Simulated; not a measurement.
AcP (CsCl-type structure)

Method: r²SCAN, scalar-relativistic; no spin polarisation; PAW, 600 eV, Γ-centred 10×10×10 mesh, 0.05 eV Gaussian smearing. The datasets are the program's generated set soft_2.

```yaml
crystal:
  lattice:
    - [3.77868, 0.00000, 0.00000]
    - [0.00000, 3.77868, 0.00000]
    - [0.00000, 0.00000, 3.77868]
  atoms:
    - { symbol: Ac, position: [0.00000, 0.00000, 0.00000] }
    - { symbol: P, position: [0.50000, 0.50000, 0.50000] }
```

The start was a prototype's sites filled with these elements, not a measured cell.

The cell above was scaled in volume, its shape and atoms being fixed by the lattice's symmetry. Energies are counted from the cell above.

Cell and atoms are those of this level's equilibrium.

```tsv
V (Å³/atom)	ΔE (meV/atom)	P from the stress (GPa)
25.898	10.13	3.11
26.437	2.44	1.48
26.977	0.00	0.00
27.516	2.32	-1.34
28.056	8.92	-2.55
28.865	25.95	-4.16
```

Task: Do the energies and the pressures agree? Compare −ΔE/ΔV between neighbouring points (1 meV/Å³ = 0.1602 GPa) with the mean of their pressures.

Result: 
| interval (Å³/atom) | −ΔE/ΔV (GPa) | mean P (GPa) |
| --- | --- | --- |
| 25.90 to 26.44 | 2.3 | 2.3 |
| 26.44 to 26.98 | 0.7 | 0.7 |
| 26.98 to 27.52 | -0.7 | -0.7 |
| 27.52 to 28.06 | -2.0 | -1.9 |
| 28.06 to 28.87 | -3.4 | -3.4 |
They differ by 0.02 GPa at most.

Task: What do the two routes give for V0, B0 and B0′?

Result: A third-order Birch–Murnaghan fit of the energies: V0 = 26.97 Å³/atom, B0 = 70 GPa, B0′ = 4.1. A polynomial of P in ln V, with B = −dP/d ln V at P = 0: V0 = 26.98 Å³/atom, B0 = 70 GPa, B0′ = 3.9.

B0·V0 = 70.5 GPa × 26.97 Å³ = 11.86 eV/atom sets the scale: near the minimum ΔE ≈ ½ B0 V0 x², with x = V/V0 − 1, and a pressure of 0.7 GPa squeezes the volume by about 1 %. At the ends of the curve: x = −4.0 % predicts 9.4 meV/atom and the run gives 10.1; x = +7.0 % predicts 29.1 meV/atom and the run gives 26.0. Compression costs more and expansion less than the parabola says, since the crystal stiffens as it shrinks; B0′ measures that.

No spin–orbit coupling, a notable omission for heavy elements. The run is a metal.

Time and hardware: 6 of the runs behind this (r2SCAN single point; inputs of 2 atoms) needed 5.1 to 21 s of wall time each (median 5.9 s), on 2 threads of Arm Neoverse V2. Launch command: `dft run input.yaml --threads 2 --pin off --max-ram 3072MiB --backend cpu --events-out ev --progress --plain --runs-dir out`. The hosts were shared, so the times are rough. The program was a development build.
